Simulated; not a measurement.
CdI2:
```
CdI2
1.0
    2.08180     1.20193    19.97008
   -2.08180     1.20193    19.97008
    0.00000    -2.40386    19.97008
Cd I
3 6
Direct
  0.55554   0.55554   0.55554
  0.44446   0.44446   0.44446
  0.00000   0.00000   0.00000
  0.63843   0.63843   0.63843
  0.36157   0.36157   0.36157
  0.86065   0.86065   0.86065
  0.13935   0.13935   0.13935
  0.74955   0.74955   0.74955
  0.25045   0.25045   0.25045
```

Relaxed with LDA. Special points in fractions of this cell's reciprocal vectors: Γ (0.000, 0.000, 0.000); T (0.500, 0.500, 0.500); H2 (0.831, 0.169, 0.500); H0 (0.500, -0.169, 0.169); L (0.500, 0.000, 0.000); S0 (0.335, -0.335, 0.000); S2 (0.665, 0.000, 0.335); F (0.500, 0.000, 0.500).

**Question.** List the band energies nearest the valence-band maximum at these points for plane-wave PAW LDA with spin–orbit coupling.

**Answer.** In eV from the valence-band maximum; about four levels below and three above (degenerate sets whole), none deeper than 8.9 eV; points with the same levels are listed once.

```
k                     below                above
--  -----------------------  -------------------
Γ   -0.04 -0.04 -0.03 -0.03  2.02 2.02 3.08 3.08
T     -0.12 -0.12 0.00 0.00  2.42 2.42 2.43 2.43
H2  -0.78 -0.78 -0.72 -0.72  2.38 2.38 2.57 2.57
L   -0.43 -0.43 -0.39 -0.39  1.83 1.83 2.02 2.02
F   -0.50 -0.50 -0.31 -0.31  1.83 1.83 1.83 1.83
```

Space group R-3m. The first step of the workflow began from a Materials Project structure, measured or hypothetical; the Crystallography Open Database files this formula in space group No. 166, but the cells were not matched. Whether it is the stable phase at ambient conditions was not checked. The cell was relaxed with LDA under the symmetry of its start; its stability against distortions is not shown here. A crystal of weakly bound layers computed without a dispersion correction: the cell and the soft elastic constants depend strongly on that.

Potentials: the later of the program's two PAW sets.
